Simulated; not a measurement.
### Question
Each is relaxed and computed with plane-wave PAW PBE. Which is the only one with a gap?
(A) ReC, CsCl type
(B) SnC8, P6/mmm (C on 6l, C on 2c, Sn on 1b)
(C) SnMo2C, P6_3/mmc (Sn on 2d, Mo on 4f, C on 2a)
(D) SnC, zinc blende

### Answer
D, SnC, zinc blende. SnC: gap 0.62 eV (direct); SnMo2C: metal; ReC: metal; SnC8: metal. Constructed cells (a structure type filled with these elements, in neither database checked): ReC, CsCl type. Typed or built starts, not in the databases checked: SnC, zinc blende; SnMo2C, P6_3/mmc (Sn on 2d, Mo on 4f, C on 2a); SnC8, P6/mmm (C on 6l, C on 2c, Sn on 1b). All cells were relaxed under the symmetry of their starts (and spin orders); stability against distortions was not tested throughout. Rows with no word on spin ran without spin polarisation. Scalar-relativistic: spin–orbit coupling is off unless named, which matters more the heavier the elements.

Potentials: the earlier of the program's two PAW sets.
